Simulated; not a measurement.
GeB$_{3}$Br$_{3}$ in the program, settings compared

input.yaml:

```yaml
crystal:
  lattice:
    - [5.19433, 0.0, 0.0]
    - [0.0, 5.19433, 0.0]
    - [0.0, 0.0, 5.19433]
  atoms:
    - { symbol: B, position: [0.5, 0.5, 0.0] }
    - { symbol: B, position: [0.0, 0.5, 0.5] }
    - { symbol: B, position: [0.5, 0.0, 0.5] }
    - { symbol: Ge, position: [0.5, 0.5, 0.5] }
    - { symbol: Br, position: [0.5, 0.0, 0.0] }
    - { symbol: Br, position: [0.0, 0.5, 0.0] }
    - { symbol: Br, position: [0.0, 0.0, 0.5] }
  symmetry: { tolerance: 0.0003 }
kpoints:
  mp_grid: { grid: [4, 4, 4], shift: [0, 0, 0] }
magnetization:
  spin_polarized: false
scf:
  occupations: { method: gaussian, width: 0.0332 }
hamiltonian:
  pseudopotentials: { kind: paw }
  xc: pbe
basis:
  ecutwfc: 420
output:
  forces: true
  stress: true
  eigenvalues: true
```

The command:

```bash
dft run input.yaml --threads 1 --pin off --max-ram 2560MiB --backend cpu --events-out ev --progress --plain --runs-dir out
```

Origin of the cell: a known structure type with other elements, at an estimated volume, so it need not be a known compound.

Output of this run (shortened):

```
Pseudopotentials: kind: paw
Pseudopotential: B, paw, valence charge 3, recommended cutoff 420 eV (normal), B.paw
Pseudopotential: Ge, paw, valence charge 14, recommended cutoff 420 eV (normal), Ge.paw
Pseudopotential: Br, paw, valence charge 7, recommended cutoff 420 eV (normal), Br.paw
Functional definition: PBE
  exchange = pbe_x(kappa = kappa, mu = beta*pi^2/3)
  correlation = pbe_c(beta = beta)
Crystal: 7 atoms, lattice volume = 140.149 Å³
Basis set: ecut = 420 eV, 2777 PW (Γ), exchange–correlation on 72×72×72 points (8 copies of the dense FFT grid, shifted against one another)
Bands: 29, of which v1, the nominal top of the filled ones, is band 22 counted from 1 (21 counted from 0)
Symmetry: 48 space group operations
Space group: Pm-3m (ITA 221), of the structure as read, at distance tolerance 1.6e-3 Å
[… 7 lines left out …]
Initial density: superposition of atomic densities (neutral atoms: chi_scale 0, normalization atom), corrected by the library's trained network
Functional: x = pbe(κ = 0.804, μ = 0.219515), c = pbe(β = 0.066725)
SCF iter   1: F=—  HF=-13104.238225 eV  Δρ=2.03e-3  dr2=1.33e-2
SCF iter   2: F=—  HF=-13104.235835 eV  Δρ=1.25e-3  dr2=4.84e-3  defer=6
SCF iter   3: F=—  HF=-13104.235699 eV  Δρ=4.10e-4  dr2=4.51e-4  defer=1
SCF iter   4: F=—  HF=-13104.235682 eV  Δρ=1.87e-4  dr2=7.01e-5  defer=16
SCF iter   5: F=—  HF=-13104.235710 eV  Δρ=7.34e-5  dr2=1.22e-5  defer=16
SCF iter   6: F=—  HF=-13104.235718 eV  Δρ=2.64e-5  dr2=1.64e-6  defer=16
SCF iter   7: F=—  HF=-13104.235720 eV  Δρ=1.14e-5  dr2=2.32e-7  defer=16
SCF iter   8: F=-13104.235721 eV  HF=-13104.235721 eV  Δρ=1.99e-6  dr2=5.20e-9
SCF 1 converged in 8 iterations: F = -13104.235721 eV  dr2 = 5.20e-9
SCF converged after 8 iterations
Free energy (F): -13104.235721 eV
Harris-Foulkes:  -13104.235721 eV  (|F-HF|=2.14e-9)
Internal energy: -13104.232209 eV  (E = F + TS)
E sigma→0 (E₀):  -13104.233965 eV
Entropy (-TS):   -0.003512 eV (-0.502 meV/atom)
Fermi energy:    5.184257 eV
--- Per-component energies (eV) ---
  E_band       = -206.678272
  E_kinetic    = 607.285853
  E_local      = -3381.090871  (includes V_loc(G=0)·N_el)
  E_nonlocal   = 671.267606
  E_hartree    = 1357.830139
  E_xc         = -947.967080
  E_vxc        = -467.248395  (∫ρ·V_xc dr)
  E_paw        = -8993.610842  (= ΣΔE_a)
  E_vpaw       = -352.550831  (= ΣTr[D̂ρ^β])
  E_aug_tail   = 0.000216  (compensation charges beyond the density's cutoff)
  E_ewald      = -2417.947229
  E_smearing   = -0.003512  (= −TS)
  Σ components = -13104.235721   (vs F -13104.235721, Δ=0.00e0)
--- Forces (eV/Å), atoms counted from 1 ---
  atom   1  B      0.000000    -0.000000    -0.000000
  atom   2  B      0.000000    -0.000000     0.000000
  atom   3  B      0.000000    -0.000000     0.000000
  atom   4  Ge     0.000000     0.000000    -0.000000
  atom   5  Br    -0.000000    -0.000000    -0.000000
  atom   6  Br     0.000000     0.000000    -0.000000
  atom   7  Br     0.000000     0.000000    -0.000000
  max |Σ_I F_I| component: 0.0 eV/Å
--- Stress (GPa, compression-positive) ---
       -7.883512       0.000000      -0.000000
       -0.000000      -7.883512      -0.000000
        0.000000       0.000000      -7.883512
  P = ⅓ Tr σ = -7.8835 GPa (-78.835 kbar)
```

The same input was run again with these changes:

1. `hamiltonian.xc` pbe → pbesol; `scf.initial_density.chi_scale` default → 0.1; `hamiltonian.pseudopotentials` { kind: paw } → { kind: paw, source: jth }
2. `basis.xc_grid` default → 3
3. `crystal.symmetry` { tolerance: 0.0003 } → { detect: false }; `hamiltonian.dispersion` default → d3bj; `kpoints.mp_grid.shift` [0, 0, 0] → [0.5, 0.5, 0.5]
4. `hamiltonian.hubbard` default → { sites: [{ species: Ge, l: f, u_eff: 4.0 }] }; `scf.max_iter` default → 80

```
 run            end  SCF iterations  P (GPa)  max force component (eV/Å)  moment (μB)  ΔE(σ→0) (meV/atom)
base      converged               8    -7.88                       0.000            –                   0
   1  input refused               0        –                           –            –                   –
   2      converged               8    -7.88                       0.000            –                0.00
   3      converged               9    -5.15                       0.000            –                   –
   4  input refused               0        –                           –            –                   –
```

Energies are compared only where functional, datasets, charge and starting cell are the same.

Caveats of the base run: the k mesh is coarse if the cell is a metal.

The base run took 3.2 s on 1 thread of Arm Neoverse V1, on a shared host, peak memory 0.36 GiB, from the program's own first density.
